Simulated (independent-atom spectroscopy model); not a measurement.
Microprobe k-ratios of ScOs₂

Material: ScOs₂, density 14.16 g/cm³ (from a DFT-relaxed cell). Simulated microprobe data: single-scattering Monte Carlo (8000 tracks, Dirac elastic cross sections, Joy-Luo stopping), k-ratios against notional pure-element standards, absorption on the way out, no fluorescence or Coster-Kronig feeding. H to Be give no line.

Input settings:

```yaml
task: "epma"
elements: ["Sc", "Os"]
counts: [1, 2]
density: 14.16   # g/cm^3
beam_energy: 15.0   # keV
take_off_angle: 40   # deg
```

Beam 15 keV at normal incidence, take-off angle 40°.

| line | mass share (%) | k-ratio | k / mass fraction | escaping fraction | mean depth (nm) |
| --- | --- | --- | --- | --- | --- |
| Sc Kα | 10.6 | 0.113 | 1.07 | 0.81 | 110 |
| Os Mα | 89.4 | 0.874 | 0.98 | 0.75 | 130 |

Run: 0.48 s of CPU time on 1 thread of Intel(R) Xeon(R) Processor @ 2.60GHz (shared host), peak memory 0.87 GiB. The time includes the standards where they had not yet been cached.
